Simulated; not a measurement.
LiHg (CsCl type, Pm-3m) at seven volumes, PBE (plane waves, PAW), scaled uniformly. One row is withheld.

```tsv
V (Å³/atom)	P (GPa)
16.926	3.87
17.484	2.33
18.042	?
18.600	0.00
19.158	-0.83
19.716	-1.52
20.274	-2.13
```

Q: Fit the shown pressures and predict the withheld one.

A: P = (3/2)B₀(x^(7/2) − x^(5/2))[1 + (3/4)(B′ − 4)(x − 1)] with x = (V₀/V)^(2/3). Least squares on the six rows gives V₀ = 18.611 Å³/atom, B₀ = 31.3 GPa, B′ = 5.55. At V = 18.042, x = 1.0209 and P = 1.06 GPa. The run itself gave 1.06 GPa.

The workflow started from an entry of the Crystallography Open Database (COD). Its standing as an ambient phase is unchecked. Symmetry was held in the PBE relaxation; its stability against distortions is not shown here. Spin–orbit coupling is left out wherever it is not named.

Potentials: the later of the program's two PAW sets.
